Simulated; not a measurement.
AlB2 (space group P6/mmm)

```
CELL_PARAMETERS angstrom
      3.00790     0.00000     0.00000
     -1.50395     2.60492     0.00000
      0.00000     0.00000     3.28978
ATOMIC_POSITIONS crystal
  Al 0.00000 0.00000 0.00000
  B  0.66667 0.33333 0.50000
  B  0.33333 0.66667 0.50000
```

E(V) scan at fixed shape, V₀ the volume above. Symmetry pins the atoms to their sites.

The numbers are results of PBE (plane waves to 420 eV, PAW, scalar-relativistic), not measurements. k mesh 18×18×14 (Γ-centred), Fermi-Dirac smearing 0.05 eV. The energy includes the smearing's −TS. Stress and pressure are positive under compression. With the shape held, the modulus is that of even scaling; a crystal free to change shape is softer. AlB2 was relaxed with its symmetry unable to fall. The zero of ΔE is the relaxed starting cell. The last digit holds for this mesh only.

```csv
V (Å³/atom),ΔE (meV/atom)
8.077,20.2
8.206,11.1
8.334,4.8
8.463,1.2
8.592,0.0
8.721,1.1
8.850,4.4
8.979,9.6
9.108,withheld
```

### Question
Fit a third-order Birch-Murnaghan form (E₀, V₀, B₀, B₀′ free) to the given rows and predict ΔE at V = 9.108.

### Answer
Least squares on the 8 given rows: ΔE = E₀ + (9V₀B₀/16)·y²·[2 + (B₀′ − 4)y], y = (V₀/V)^(2/3) − 1, with V₀ = 8.592 Å³/atom, B₀ = 189.8 GPa (160.2 GPa = 1 eV/Å³; the term in eV is multiplied by 1000), B₀′ = 3.82, E₀ = 0.00 meV/atom; root-mean-square residual 0.02 meV/atom. At 9.108 the fit gives 16.7 meV/atom; the calculation gives 16.7 meV/atom, the same to the digits shown. For the pressure the fit gives -9.9 GPa against the computed -9.9 GPa.

(A scan under strain: stresses follow from slopes of the energy per volume, elastic moduli from its curvatures.)
